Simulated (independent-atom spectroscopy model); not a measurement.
Simulated microprobe data: single-scattering Monte Carlo (8000 tracks, Dirac elastic cross sections, Joy-Luo stopping), k-ratios against notional pure-element standards, absorption on the way out, no fluorescence or Coster-Kronig feeding. H to Be give no line.

Q: At 25 keV and take-off angle 40° a compound of density 14.095 g/cm³ gives the k-ratios Ta Lα 0.789, Ge Lα 0.144. It holds only these elements. What is its simplest formula?

A: The composition follows by iterating the matrix correction: Ta₅Ge₃, with mass fractions Ta 80.6 %, Ge 19.4 %. The matrix corrections, mass fraction over k-ratio, are Ta 1.02, Ge 1.35; the escaping fractions of the generated X-rays are Ta 0.93, Ge 0.33.

Run: 0.86 s of CPU time on 1 thread of Intel(R) Xeon(R) Processor @ 2.60GHz (shared host), peak memory 0.87 GiB. The time includes the standards where they had not yet been cached.
